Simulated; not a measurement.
Input:

Y:
```cif
data_Y2
_chemical_formula_sum 'Y2'
_space_group_name_H-M_alt 'Im-3m'
_space_group_IT_number 229
_space_group_name_Hall '-I 4 2 3'
_cell_length_a 3.97275
_cell_length_b 3.97275
_cell_length_c 3.97275
_cell_angle_alpha 90.000
_cell_angle_beta 90.000
_cell_angle_gamma 90.000
loop_
_atom_site_label
_atom_site_type_symbol
_atom_site_symmetry_multiplicity
_atom_site_Wyckoff_symbol
_atom_site_fract_x
_atom_site_fract_y
_atom_site_fract_z
_atom_site_occupancy
Y1 Y 2 a 0.00000 0.00000 0.00000 1
```
(The calculation used a cell of 1 atom; values per cell refer to that cell.)

This is the PBEsol-relaxed structure.

Problem. All from PBEsol in a plane-wave PAW code, unless another level is named. Estimate the bulk modulus (Birch–Murnaghan fit).

Solution. 40.9 GPa.

Problem. And the elastic constants (relaxed ions, GPa)?

Solution. C11 = 23.6, C12 = 49.1, C44 = 23.2.

The start of the workflow was typed in or built on a structure type; neither database checked (COD, Materials Project) lists it. It is not the phase usual at ambient conditions (space group No. 194). Symmetry was held in the PBEsol relaxation. At this level the phase is dynamically unstable (imaginary phonons). The run is not spin-polarised. As this level gives no gap, shear constants depend on the k-mesh and smearing (Fermi–Dirac, 0.1 eV here).

Potentials: the earlier of the program's two PAW sets. The files were generated under PBE; for other functionals the program regenerates the frozen cores, and for LDA and PBEsol the local potential too.
